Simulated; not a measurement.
In plane-wave PAW r²SCAN, LiNbO$_{3}$ in the trigonal phase (R-3c; Li on 6a, Nb on 6b, O on 18e) relaxes to a = 5.184 Å, c = 13.689 Å. Li has 3 nearest neighbours from 1.96 Å (trigonal planar); Nb has 6 nearest neighbours from 1.98 Å (octahedral). Against the elements it lies at -2.74 eV/atom, with no fitted shifts.

The Kohn–Sham gap is 2.98 eV (indirect). HSE06 on the same cell gives 3.94 eV. Gap from r²SCAN with spin–orbit coupling: 2.98 eV. Electrons at the band edge weigh 0.34, 0.56, 6.8 mₑ (principal values). The hole mass is 1.4, 2.0, 2.1 mₑ (principal values).

The bulk modulus is 158 GPa. The relaxed-ion elastic constants in GPa are C11 = 294, C12 = 72.7, C13 = 104, C14 = -32.7, C33 = 283, C44 = 113. The elastic constants imply a Debye temperature near 707 K. Perturbation theory gives ε∞ = 5.54 (xx = yy), 6.11 (zz). Born charges are Li +1.12, Nb +8.49, O -3.20 e. Without the LO–TO term the highest mode at Γ lies at 883 cm^-1. Bader charges are Li +0.91, Nb +2.92, O -1.28 e.

The workflow started from a Materials Project entry (that database holds measured and hypothetical structures alike); the Crystallography Open Database files this formula in space group No. 167, but the cells were not matched. It is not the phase usual at ambient conditions (space group No. 161). The cell was relaxed with r²SCAN under the symmetry of its start. At this level the phase is dynamically unstable (imaginary phonons). No spin polarisation was allowed. The references are the lowest solids computed at this level, not always the standard phases (solids in place of the gases). Spin–orbit coupling is left out wherever it is not named.

Potentials: the earlier of the program's two PAW sets. The files were generated under PBE; for other functionals the program regenerates the frozen cores, and for LDA and PBEsol the local potential too.
